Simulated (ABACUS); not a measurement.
**Small calculations from the output for CdSe (P6_3mc, 4 atoms in the cell; from Materials Project mp-1070)**

```
CdSe
1.0
    4.34609     0.00000     0.00000
   -2.17305     3.76382     0.00000
    0.00000     0.00000     7.08984
Cd Se
2 2
Direct
  0.66667   0.33333   0.49995
  0.33333   0.66667   0.99995
  0.66667   0.33333   0.87591
  0.33333   0.66667   0.37591
```

All values come from this method and carry its errors: PBE, PseudoDojo 0.5 standard norm-conserving PBE (tails mended) pseudopotentials (plane waves; ABACUS).

Main settings: KPT = Gamma 5 5 3 0 0 0; basis_type = pw; dft_functional = PBE; ecutwfc = 102 Ry; smearing_method = fd; smearing_sigma = 0.00367493 Ry; potentials = PseudoDojo 0.5 standard norm-conserving PBE (tails mended); symmetry = 1.

The structure comes from a collection of computed structures, made at another level of theory; the collection holds predicted forms beside known ones.

The cell holds 782.6 bohr³ and the plane-wave cutoff is 102.0 Ry.

Q: How many plane waves does a k-point need, and how does the count grow with the cutoff?

A: In Rydberg units |k + G|² ≤ E, a sphere of radius √102.0 = 10.100 bohr⁻¹. Each G takes (2π)³/V of reciprocal space, so N = V E^(3/2)/(6π²) = 782.6 × 1030.1/59.218 = 13614. The program's largest count at a k-point is 13635; single k-points scatter about the estimate. The count grows as E^(3/2): 20 % more cutoff means 31 % more plane waves.

The cell was also run at V = 114.815 Å³ (F = -16142.64779 eV, P = 1.77 GPa) and V = 117.135 Å³ (F = -16142.66651 eV, P = 0.76 GPa), scaled uniformly; the base has V = 115.975 Å³, P = 1.25 GPa and F₀ = -16142.65898 eV.

Q: Check the pressure against the energies, and estimate the bulk modulus and the volume of zero pressure.

A: P = −dF/dV ≈ −(-0.01872 eV)/(2.320 Å³) = 0.00807 eV/Å³; times 160.218 GPa per eV/Å³ this is 1.29 GPa, against 1.25 GPa from the stress tensor. B = −V dP/dV ≈ −115.975 × (-1.01 GPa)/(2.320 Å³) = 50 GPa at this volume. The curvature of the energies, B = V (F₊ + F₋ − 2F₀)/(ΔV/2)², gives 51 GPa. To first order the pressure vanishes at V0 ≈ V(1 + P/B) = 118.85 Å³, so all lengths change by about 0.82 %. Shape and fractional positions were held, which usually makes B too large where they are free.

“Tails mended”: in these copies of the files the far tail of each local potential was reset to the Coulomb form.
